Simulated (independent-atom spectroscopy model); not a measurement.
**Neutron scattering length density of LaBi₃**

Material: LaBi₃, density 10.103 g/cm³ (from a DFT-relaxed cell). Calculated from tabulated bound coherent scattering lengths (real part) and cross sections, with absorption scaled as 1/v; nuclear scattering only.

Wavelength 1 Å.

| Quantity | Value |
| --- | --- |
| Scattering length density | 2.69 × 10⁻⁶ Å⁻² |
| Critical q | 0.0116 Å⁻¹ |
| Absorption coefficient | 0.0401 cm⁻¹ |
| Incoherent coefficient | 0.00918 cm⁻¹ |
| N × coherent cross section (no crystal structure) | 0.286 cm⁻¹ |
| 1/e length, absorption and incoherent | 203 mm |
| X-ray scattering length density at Cu Kα (rₑNΣf₁, Henke) | 65.7 × 10⁻⁶ Å⁻² |
